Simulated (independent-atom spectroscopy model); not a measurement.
# X-ray reflectivity of Ga₂O₃ / TiSi₂ / GaN

Calculated: specular X-ray reflectivity by Parratt recursion with Névot-Croce roughness and Henke factors; no beam divergence or background; θ is the grazing angle of incidence, not 2θ. Photon energy 8047.8 eV; layers from the top.

```csv
layer,density (g/cm³),thickness (nm),roughness of its top (nm)
Ga₂O₃,5.7,2.28,0.63
TiSi₂,3.74,18.3,0.26
GaN,6.15,substrate,0.85
```

```tsv
θ (°)	log₁₀ R
0.1	-0.01
0.15	-0.02
0.2	-0.03
0.25	-0.06
0.3	-0.42
0.35	-0.54
0.4	-1.71
0.45	-1.65
0.5	-1.54
0.55	-1.95
0.6	-2.44
0.65	-2.20
0.7	-2.21
0.75	-2.55
0.8	-2.87
0.85	-2.74
0.9	-2.74
0.95	-2.99
1	-3.31
1.05	-3.27
1.1	-3.24
1.15	-3.43
1.2	-3.75
1.25	-3.84
1.3	-3.80
1.35	-3.93
1.4	-4.24
1.45	-4.47
1.5	-4.47
1.55	-4.56
1.6	-4.86
1.65	-5.25
1.7	-5.38
1.75	-5.46
1.8	-5.80
1.85	-6.61
1.9	-7.62
1.95	-7.54
2	-7.58
2.05	-6.59
2.1	-6.26
2.15	-6.19
2.2	-6.18
2.25	-6.09
2.3	-6.00
2.35	-5.99
2.4	-6.01
2.45	-6.03
2.5	-6.03
2.55	-6.05
2.6	-6.09
2.65	-6.14
2.7	-6.19
2.75	-6.23
2.8	-6.28
2.85	-6.35
2.9	-6.41
2.95	-6.47
3	-6.53
3.05	-6.60
```

The reflectivity stays below one half from 0.3° on. Away from its ends the grid shows 7 minima deeper than 0.02 in log₁₀ R, and log₁₀ R is -6.6 at 3.05°.
